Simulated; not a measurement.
**Er, fcc: geometry optimisation**

Computed with DFT, LDA (PW92), plane waves (420 eV) with PAW, scalar-relativistic. The PAW files were generated under PBE, with cores re-solved for the functional.

k-point mesh 9×9×7, Fermi-Dirac smearing 0.05 eV, starting moments 3.00, -3.00 μB. Cell and atoms relax.

Starting structure:

```yaml
crystal:
  lattice:
    - [3.5124553415, 0.0, 0.0]
    - [0.0, 3.5124553415, 0.0]
    - [0.0, 0.0, 4.9673619812]
  atoms:
    - { symbol: Er, position: [0.0, 0.0, 0.0], spin: 3.0 }
    - { symbol: Er, position: [0.5, 0.5, 0.5], spin: -3.0 }
hamiltonian:
  xc: lda
  pseudopotentials:
    kind: paw
    paw:
      Er: "pseudopotentials/Er.paw"
basis:
  ecutwfc: 420
  fft_grid_basis: typed
kpoints:
  mp_grid: { grid: [9, 9, 7], shift: [0, 0, 0] }
magnetization:
  spin_polarized: true
scf:
  occupations: { method: fermi_dirac, width: 0.05 }
relax:
  max_steps: 60
  f_tol: 0.01
  cell: {}
```

Problem. What cell does the relaxation end in?

Solution. I4/mmm (spin ignored) with a = 3.361 Å, c = 5.032 Å (c/a = 1.497); 28.43 Å³ per atom against 30.64 at the start (-7.2 %).

Problem. How much energy does the relaxation gain?

Solution. 14.8 meV per atom.

Problem. Which magnetic state does it end in?

Solution. antiferromagnetic, largest moment 2.42 μB in the atomic sphere; moments 2.42, -2.42 μB.

The f occupation was not exhaustively searched.

Timing: the run behind this (2 atoms in its input) took 85 s of wall time on 4 threads of AMD EPYC (Zen 3), with a peak memory of 0.55 GiB. The command was `dft run input.yaml --threads 4 --pin off --max-ram 8192MiB --backend cpu --events-out ev --progress --plain --runs-dir out`. The host was shared, and the program was a development build.
